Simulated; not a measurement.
YbSi2 in space group P6/mmm (No. 191; Yb on 1a, Si on 2d) under volume change, PBEsol in a plane-wave PAW code, shape and atoms relaxed at each volume.

```
V (Å³/atom)  E − E(relaxed) (meV/atom)  P (GPa)
-----------  -------------------------  -------
16.041                            41.6     9.22
16.570                            17.4     5.59
17.099                             ___      ___
17.627                             0.0     0.00
18.156                             3.6    -2.11
18.685                            13.7    -3.92
19.214                             ___      ___
```

Question: Fill in the missing entries.

Answer: 
- 17.099, E − E(relaxed) (meV/atom): 4.1
- 17.099, P (GPa): 2.56
- 19.214, E − E(relaxed) (meV/atom): 29.2
- 19.214, P (GPa): -5.44

Question: What does a third-order Birch–Murnaghan fit give for V₀, B₀ and B′?

Answer: V₀ = 17.63 Å³/atom, B₀ = 77.7 GPa, B′ = 4.8.

The first step of the workflow began from a Materials Project structure, measured or hypothetical; the Crystallography Open Database files this formula in space group No. 191, but the cells were not matched. Whether it is the stable phase at ambient conditions was not checked. The PBEsol relaxation kept the symmetry of its start; of distortions, only those at the zone centre were tested. The run is not spin-polarised. The 4f shell is in the valence. No Hubbard U is applied. Scalar-relativistic: spin–orbit coupling is off unless named, which matters more the heavier the elements.

Potentials: the later of the program's two PAW sets.
